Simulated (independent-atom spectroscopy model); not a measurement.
# X-ray reflectivity of ZnO / InP

Model calculation of the specular X-ray reflectivity by Parratt recursion with Névot-Croce roughness and Henke factors; no beam divergence or background; θ is the grazing angle of incidence, not 2θ. Photon energy 8047.8 eV; layers from the top.

| layer | density (g/cm³) | thickness (nm) | roughness of its top (nm) |
| --- | --- | --- | --- |
| ZnO | 4.83 | 34.9 | 0.16 |
| InP | 4.81 | substrate | 0.58 |

(θ (°), log₁₀ R): (0.080, 0.00), (0.110, -0.01), (0.140, -0.01), (0.170, -0.01), (0.200, -0.02), (0.230, -0.02), (0.260, -0.03), (0.290, -0.06), (0.320, -0.71), (0.350, -0.90), (0.380, -1.30), (0.410, -1.38), (0.440, -1.60), (0.470, -1.82), (0.500, -1.86), (0.530, -1.99), (0.560, -2.19), (0.590, -2.26), (0.620, -2.30), (0.650, -2.44), (0.680, -2.58), (0.710, -2.60), (0.740, -2.65), (0.770, -2.79), (0.800, -2.89), (0.830, -2.89), (0.860, -2.94), (0.890, -3.07), (0.920, -3.15), (0.950, -3.15), (0.980, -3.19), (1.010, -3.30), (1.040, -3.37), (1.070, -3.37), (1.100, -3.41), (1.130, -3.51), (1.160, -3.58), (1.190, -3.57), (1.220, -3.60), (1.250, -3.69), (1.280, -3.76), (1.310, -3.76), (1.340, -3.78), (1.370, -3.85), (1.400, -3.92), (1.430, -3.93), (1.460, -3.94), (1.490, -4.01), (1.520, -4.07), (1.550, -4.09)

The reflectivity stays below one half from 0.32° on. Away from its ends the grid shows no minima deeper than 0.02 in log₁₀ R, and log₁₀ R is -4.1 at 1.55°.
